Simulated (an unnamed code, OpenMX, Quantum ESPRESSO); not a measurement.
## Ti4S3: programs and potentials compared

```
CELL_PARAMETERS angstrom
3.26717 0.00000 0.00000
-1.63359 2.82945 0.00000
0.00000 0.00000 24.65119
ATOMIC_POSITIONS crystal
Ti 0.66667 0.33333 0.30424
S 0.00000 0.00000 0.36950
Ti 0.66667 0.33333 0.43475
S 0.00000 0.00000 0.50000
Ti 0.66667 0.33333 0.56525
S 0.00000 0.00000 0.63050
Ti 0.66667 0.33333 0.69576
```

Alike in all runs: functional PBE; k mesh 9 × 9 × 1; occupations fermi-dirac, width 0.05 eV; no spin polarisation; no spin-orbit coupling.

```
                                                      program and potentials  plane-wave cutoff (eV)         notes  largest force (eV/Å)
                                                         unnamed, unnamed-code PAW                     420             -                 0.435
                          Quantum ESPRESSO, PseudoDojo 0.4.1 SR PBE standard                    1143             -                 0.433
OpenMX, OpenMX 2013 PBE set, Ti7.0-s3p2d2, S7.0-s2p2d1f1, grid cutoff 400 Ry                       -  atomic basis                 0.404
```

Force on atom 7 (Ti), eV/Å:

```tsv
program and potentials	x	y	z
unnamed code, unnamed-code PAW	0.000	0.000	-0.435
Quantum ESPRESSO, PseudoDojo 0.4.1 SR PBE standard	0.000	0.000	-0.433
OpenMX, OpenMX 2013 PBE set, Ti7.0-s3p2d2, S7.0-s2p2d1f1, grid cutoff 400 Ry	-0.002	0.001	-0.329
```

Rows in atomic bases carry the error of their basis and grid, which can be large.

The functional is the same throughout but for its coding, so the spread measures potentials, basis and numerics; runs on potential files found faulty are left out.

Wall times: PBE single point in the unnamed code (7 atoms), 2.8 s on 4 threads of Arm Neoverse V1. Time covers all that its run computed. The hosts were shared, and the unnamed code was a development build. Quantum ESPRESSO was version 7.5.
